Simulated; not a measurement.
Computed properties of InAs

InAs:
```yaml
crystal:
  lattice:
    - [3.50586, 0.00000, 0.00000]
    - [0.00000, 3.50586, 0.00000]
    - [0.00000, 0.00000, 3.50586]
  atoms:
    - { symbol: In, position: [0.00000, 0.00000, 0.00000] }
    - { symbol: As, position: [0.50000, 0.50000, 0.50000] }
```

Space group Pm-3m (No. 221), CsCl type; conventional cell a = b = c = 3.5059 Å, α = β = γ = 90.00°.

Method: PBEsol in a plane-wave PAW code. Structure relaxed to zero pressure with the same functional. Other levels are named where they apply.

**Cell and energy**

```json
{
  "volume_per_atom": "21.55 Å³",
  "density": "7.31 g/cm³",
  "Formation energy from the elements (no fitted shifts)": "0.17 eV/atom"
}
```

**Electronic structure**

```json
{
  "electronic_character": "metallic (no gap)",
  "Density of states at the Fermi level": "0.56 states/eV per atom (mean over ±0.08 eV)",
  "Gap with spin–orbit coupling": "none (metallic)"
}
```

**Mechanics**

```json
{
 "Bulk modulus (Birch–Murnaghan fit)": "66.0 GPa",
 "Pressure derivative B′": "5.4",
 "Elastic constants (relaxed ions, GPa)": "C11 = 67.6, C12 = 66.7, C44 = 16.1",
 "mechanical_stability": "marginal (the smallest eigenvalue of C is near zero)"
}
```

**Phonons**

```json
{
  "highest_zone_centre_frequency": "90 cm⁻¹",
  "zone_centre_stability": "no imaginary mode at Γ"
}
```

A made-up cell: these elements were put on the sites of a structure type; neither database checked (COD, Materials Project) lists it. It is not the phase usual at ambient conditions (space group No. 216). The PBEsol relaxation kept the symmetry of its start. As this level gives no gap, shear constants depend on the k-mesh and smearing (Fermi–Dirac, 0.1 eV here). As this level gives no gap, phonon frequencies hold no LO–TO term and depend on the k-mesh and smearing (Fermi–Dirac, 0.1 eV here). The references are the lowest solids computed at this level, not always the standard phases. Spin–orbit coupling is left out wherever it is not named.

Potentials: the earlier of the program's two PAW sets. The files were generated under PBE; for other functionals the program regenerates the frozen cores, and for LDA and PBEsol the local potential too.
